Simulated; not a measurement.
**PaPd3 in the AuCu3-type structure**

Computed with an electronic-structure code (plane waves, PAW, 420 eV cutoff): PBEsol, scalar-relativistic, collinear spin, Γ-centred 8×8×8 mesh, 0.05 eV Gaussian smearing; PAW files: the program's generated set soft_2.

```cif
data_structure
_symmetry_space_group_name_H-M 'Pm-3m'
_symmetry_Int_Tables_number 221
_cell_length_a 4.1039
_cell_length_b 4.1039
_cell_length_c 4.1039
_cell_angle_alpha 90.000
_cell_angle_beta 90.000
_cell_angle_gamma 90.000
_cell_volume 69.12
loop_
_atom_site_label
_atom_site_type_symbol
_atom_site_symmetry_multiplicity
_atom_site_Wyckoff_symbol
_atom_site_fract_x
_atom_site_fract_y
_atom_site_fract_z
_atom_site_occupancy
Pa1 Pa 1 a 0.00000 0.00000 0.00000 1
Pd1 Pd 3 c 0.00000 0.50000 0.50000 1
```

The structure was built from a prototype; whether the compound forms in it isn't claimed.

Magnetic state: ferromagnetic, site spin moments Pa 0.73 μB.

Which orbitals carry the states at the Fermi level, and how many states are there?

Within 0.1 eV of it: Pa 5f 78 %, Pd 4d 12 %, Pa 6d 10 % (shares among the projected shells; no valence p shell of Pa is among them; no valence p shell of Pd is among them). The Fermi level sits on a steep edge: the density of states is 4.5, 8.5 and 9.5 states/eV per cell at −0.1, 0 and +0.1 eV.

Density of states (tetrahedra, averaged over 0.5 eV; states/eV per cell of 4 atoms; energy in eV from the Fermi level; projections on Löwdin-orthogonalised atomic orbitals, summed over sites):

| E | total | Pd 4d down | Pd 4d up | Pa 5f up | Pa 5f down | Pa 6d up |
| --- | --- | --- | --- | --- | --- | --- |
| -5.60 | 8.8 | 3.8 | 3.6 | 0.1 | 0.1 | 0.3 |
| -5.10 | 6.9 | 3.0 | 2.9 | 0.1 | 0.1 | 0.3 |
| -4.60 | 6.0 | 2.5 | 2.8 | 0.1 | 0.0 | 0.2 |
| -4.10 | 13.9 | 6.2 | 6.1 | 0.3 | 0.2 | 0.4 |
| -3.60 | 8.9 | 3.8 | 3.6 | 0.2 | 0.2 | 0.3 |
| -3.10 | 4.4 | 2.0 | 1.9 | 0.1 | 0.1 | 0.1 |
| -2.60 | 4.5 | 1.8 | 1.8 | 0.1 | 0.0 | 0.2 |
| -2.10 | 2.1 | 0.6 | 0.6 | 0.1 | 0.1 | 0.2 |
| -1.60 | 0.7 | 0.0 | 0.0 | 0.1 | 0.1 | 0.1 |
| -1.10 | 0.4 | 0.0 | 0.0 | 0.1 | 0.1 | 0.1 |
| -0.60 | 0.3 | 0.0 | 0.0 | 0.1 | 0.1 | 0.0 |
| -0.10 | 4.9 | 0.0 | 0.5 | 3.5 | 0.2 | 0.4 |
| 0.40 | 15.8 | 0.8 | 0.7 | 7.1 | 4.3 | 0.9 |
| 0.90 | 13.4 | 0.7 | 0.6 | 1.5 | 6.8 | 1.5 |

For elements this heavy, spin–orbit coupling would shift levels and gaps; it isn't included here. The run wasn't fully tested for a lower electronic state. Site moments are of spin, integrated over atomic spheres. No antiparallel order was tried.

The run behind this (4 atoms in its input, 2 SCF iterations) took 9.6 s of wall time on 4 threads (processor not recorded). The program was a development build.
